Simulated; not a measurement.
KMgH₃ (cubic perovskite, space group No. 221), a = b = c = 3.9764 Å, α = β = γ = 90.00°.

Relaxed with PBEsol.

Question: Decompose the optical modes at the zone centre into irreducible representations, and say which are infrared and Raman allowed.

Answer: Point group m-3m: Γ_opt = 3T1u + T2u. Infrared: T1u. Raman: none.

Question: Assign frequencies (DFPT, the unnamed program at the PBEsol level (PAW); without the LO–TO term).

Answer: T1u 188, T1u 584, T2u 632, T1u 1208 cm⁻¹.

Space group Pm-3m (cubic perovskite). The workflow started from a Materials Project entry (that database holds measured and hypothetical structures alike); the Crystallography Open Database files this formula in space group No. 221, but the cells were not matched. Its standing as an ambient phase is unchecked. Symmetry was held in the PBEsol relaxation; phonons on a q-mesh show no instability.

Potentials: the later of the program's two PAW sets.
